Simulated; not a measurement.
**Polymorphs of Ge₃Rh**

Method: DFT PBE, scalar-relativistic, plane waves, PAW. All cells share a 420 eV cutoff and Γ-centred k meshes spaced at most about 0.3 Å⁻¹ (about 0.25 or finer for metals, 2π included). No spin polarisation.

Formation energies are uncorrected and refer to the elements' standard structures at the same level.

Temperature and zero-point effects are left out. Only the structures computed here compete, so a lower one can exist. For metals, differences of a few meV/atom aren't resolved.

Invented guesses were relaxed alike, and ends that match in structure were merged. ΔE counts from the first row. Coordination counts Ge atoms around Rh (those within 1.25 times the shortest such distance or 1.15 times the sum of covalent radii; a plus sign parts nearer from farther groups). The ends were matched against large subsets of the Crystallography Open Database and the Materials Project, so a missing match doesn't prove that a structure is unreported.

| # | reached from | type and space group | atoms | Å³/atom | coordination | ΔE (meV/atom) | gap on mesh (eV) | in databases |
| --- | --- | --- | --- | --- | --- | --- | --- | --- |
| 1 | Zr3Sn type (Pm-3n) | A15, Pm-3n (No. 223) | 8 | 17.0 | Rh 12 | 0 | 0.00 | no match |
| 2 | BiF3 (D0_3) type (Fm-3m) | BiF3 (D0_3), Fm-3m (No. 225) | 4 | 16.7 | Rh 8+6 | 3 | 0.00 | no match |
| 3 | Cu3Au (L1_2) type (Pm-3m) | Cu3Au (L1_2), Pm-3m (No. 221) | 4 | 16.9 | Rh 12 | 74 | 0.00 | no match |

The first two are tied within the noise. The first: Space group Pm-3n (No. 223), cubic, a = 5.138 Å. Around Ge lie 2 Ge at 2.57 Å, 4 Rh at 2.87 Å and 8 Ge at 3.15 Å; Rh is surrounded by 12 Ge at 2.87 Å. Its energy over the elements is +0.09 eV/atom. The separate elements lie lower, so it is unstable against them. An observed structure of this formula, if there is one, may be missing.

```
Ge Rh
1.0
     5.13821    0.00000    0.00000
     0.00000    5.13821    0.00000
     0.00000    0.00000    5.13821
Ge Rh
6 2
Direct
  0.25000 0.00000 0.50000
  0.50000 0.75000 0.00000
  0.75000 0.00000 0.50000
  0.50000 0.25000 0.00000
  0.00000 0.50000 0.75000
  0.00000 0.50000 0.25000
  0.00000 0.00000 0.00000
  0.50000 0.50000 0.50000
```

The second: Space group Fm-3m (No. 225), cubic, a = 6.440 Å. Ge on a site of symmetry m-3m is surrounded by 8 Ge at 2.79 Å and 6 Rh at 3.22 Å; around Ge on a site of symmetry -43m lie 4 Ge at 2.79 Å, 4 Rh at 2.79 Å and 6 Ge at 3.22 Å; Rh has 8 Ge at 2.79 Å and 6 Ge at 3.22 Å. Counting Ge atoms around Rh, the first has Rh 12 and the second has Rh 8+6. The first holds Ge–Ge chains (shortest 2.57 Å); in the second the shortest Ge–Ge distance is 2.79 Å, near bonding range too. Cells relaxed within their symmetry can be saddle points.
